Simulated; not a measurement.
**Ra (fcc)**

Method: r²SCAN, scalar-relativistic; no spin polarisation; PAW, 600 eV, 12×12×12 k-mesh, Gaussian smearing of 0.05 eV; PAW files: the program's generated set soft_2.

```yaml
crystal:
  lattice:
    - [0.00000, 3.33365, 3.33365]
    - [3.33365, 0.00000, 3.33365]
    - [3.33365, 3.33365, 0.00000]
  atoms:
    - { symbol: Ra, position: [0.00000, 0.00000, 0.00000] }
```

Path: Γ–X–U | K–Γ–L–W–X, with Γ = (0.000, 0.000, 0.000), X = (0.500, 0.000, 0.500), U = (0.625, 0.250, 0.625), K = (0.375, 0.375, 0.750), L = (0.500, 0.500, 0.500), W = (0.500, 0.250, 0.750) in reciprocal vectors of the calculation's cell.

Is it a metal or an insulator, and if it has a gap, where are the band edges on this path?

A metal: bands cross the Fermi level.

Levels between -3 and 5 eV from the Fermi level at the path's named points:
```tsv
point	below E_F (eV)	above E_F (eV)
Γ		2.11 2.11 2.11 3.89 3.89 4.21
X	-0.98 -0.07	1.86 4.75 4.75
U and K	-0.40	0.19 1.27 3.26 3.38 4.74
L	-1.24	0.84 1.88 1.88 4.27
W	-0.14	0.75 0.75 1.86
```

Spin–orbit coupling, which matters for such heavy elements, is left out.

Timing: the r2SCAN single point behind this needed 66 s of wall time on 2 threads (processor not recorded). The program was a development build.
